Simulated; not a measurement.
Fields on a plane of ZnSnP2 (chalcopyrite)

```xyz
8
Lattice="-2.8512 2.8512 5.7178 2.8512 -2.8512 5.7178 2.8512 2.8512 -5.7178" Properties=species:S:1:pos:R:3 pbc="T T T"
Zn     0.0000     2.8512     2.8589
Zn     0.0000     0.0000     0.0000
Sn     2.8512     0.0000     2.8589
Sn     0.0000     0.0000     5.7178
P      1.4256     1.2988    -1.4294
P      1.4256     1.5524     4.2883
P      1.5524    -1.4256     7.1472
P      1.2988     4.2768     1.4294
```

The slice is a (001) plane (indices of the conventional cell) through the point (0.250, 0.750, 0.500) (fractional), spanned by u = [101] and v = [011] in vectors of this cell: u (5.70 Å) and v (5.70 Å, at 90° to u). It covers one period; positions are fractions (u, v).

Atoms on it: Zn at (0.50, 0.50); Sn at (0.00, 0.00).

Computed with PBE (plane waves to 420 eV, PAW, scalar-relativistic). k mesh 8×8×8. Inside the PAW spheres the values are not all-electron values, and peaks at nuclei hang on which shells count as valence. Relaxed ZnSnP2 has the space group of a phase filed in the COD or a table of measured cells, and wasn't matched to it further. ZnSnP2 was relaxed with its symmetry unable to fall.

```
|   .:-::.         ...:--:.  |
|   .---:..       ..::--=-.  |
| ..-==--:..     ..:--====-..|
|::-=++==-:..   .::-=+++++=-:|
|--==++++=--:...:-=+****++=--|
|:--=+****+=-:::-=+*#%#*+=--:|
|::-=+*#%%#*+=--=+#%@@%*+=-::|
|..:-+*%@@@%*+==+*%@@@%*=-:..|
| .:-=*#@@@%#*+++*%@@@#+-:.. |
| ..:-+*%@@%#*+=+*#%%%*=-..  |
|  ..:=+#%%#*+-:-+*##*+-:.   |
|   .:-=+***+=. :=+**+=:.    |
|    .:-=+++-:   .-++=-:.    |
|     .:-=+=:     :=+=-:.    |
|     .:-=++-.   :-+++=-:.   |
|     .:=+**+=: .=+***+=-:.  |
|    .:-+*##*+-:-+*#%%#+=:.. |
|   ..-=*%%%#*+=+*#%@@%*+-:..|
|  ..:-+#@@@%*+++*#%@@@#*=-:.|
|...:-=*%@@@%*+==+*%@@@%*+-:.|
|:::-=+*%@@%#+=--=+*#%%#*+=-:|
|::--=+*#%#*+=-:::-=+****+=--|
|---=++****+=-:...:--=++++==-|
|::-=+++++=-::.   ..:-==++=-:|
| ..-====--:..     ..:--==-..|
|   .-=--::..       ..:---.  |
|   .:--:...         .::-:.  |
|    :-::.           .::-:   |
```
Scale: ten equal steps from 0.000 (start of ' ') to 0.013 (end of '@'), in the order ' .:-=+*#%@'. Values: density of the highest valence band (whole band, smooth part) in e/Å³. The map has 28 points along u (one character each, u = 0 at the left) and 28 along v (v = 0 in the bottom row). 

```
|xxx-++++-.         .-++++-xx|
|xx.=++*+=:.       .:=++++=.x|
|:-=++*#*+-:.     .:-+*#+++=-|
|++++*#%#*+-:.   .:-=*#%#*+++|
|++++#%@%#*+=:...:-+*#%@%#*++|
|+++#%@@@@%#+-:::-+*%%@@@%#*+|
|=++*#%@@@@%*=---=+#@@@@%#*++|
|--=+*#%@@@%*=---=+#@@@@#*+=-|
|..:-=*%@@%*=-----=*%@@%*+-:.|
|  .:-+*##*=-------=*%%#+-:. |
|   .:-+++=--:...:--=**+=:.  |
|    .:-==--:.xxx.:--==-:.   |
|     .:----.xxxxx.----:.    |
|     .:----.xxxxx.----:.    |
|     .:----.xxxxx.----:.    |
|    .:-==--:.xxx.:--==-:.   |
|   .:=+**=--:...:--=+++-:.  |
|  .:-+#%%*=-------=*##*+-:. |
|..:-+*%@@%*=-----=*%@@%*=-:.|
|--=+*#@@@@#+=---=*%@@@%#*+=-|
|=++*#%@@@@#+=---=*%@@@@%#*++|
|++*#%@@@%%*+-:::-+#%@@@@%#++|
|+++*#%@%#*+-:...:=+*#%@%#+++|
|++++*#%#*=-:.   .:-+*#%#*+++|
|:-=+++#*+-:.     .:-+*#*++=-|
|xx.=++++=:.       .:=+*++=.x|
|xxx-++++-.         .-++++-xx|
|xxx:+++=-.         .-=+++:xx|
```
Scale: ten equal steps from 0.01 (start of ' ') to 0.53 (end of '@'), in the order ' .:-=+*#%@'. Values: electron localisation function (ELF). The map has 28 points along u (one character each, u = 0 at the left) and 28 along v (v = 0 in the bottom row). Points within 0.5 Å of a nucleus are blanked (x), as the pseudised field means little there.

| Property | Result |
|---|---|
| Element round which the density of the lowest conduction band (whole band as if filled, smooth part) is largest on this plane | Sn |
